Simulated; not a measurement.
### Question
Each is relaxed and computed with DFT-PBE with PAW potentials. Which is the only metal?
A. AlAs, zinc blende
B. GaP, zinc blende
C. PtC, zinc blende
D. SiC, 6H polytype

### Answer
C, PtC, zinc blende. PtC: metal; SiC: gap 2.02 eV (indirect); AlAs: gap 1.50 eV (indirect); GaP: gap 1.58 eV (direct). Typed or built starts, not in the databases checked: PtC, zinc blende. All cells were relaxed under the symmetry of their starts (and spin orders); stability against distortions was not tested throughout. Rows with no word on spin ran without spin polarisation. Spin–orbit coupling is left out wherever it is not named.

Potentials: the later of the program's two PAW sets.
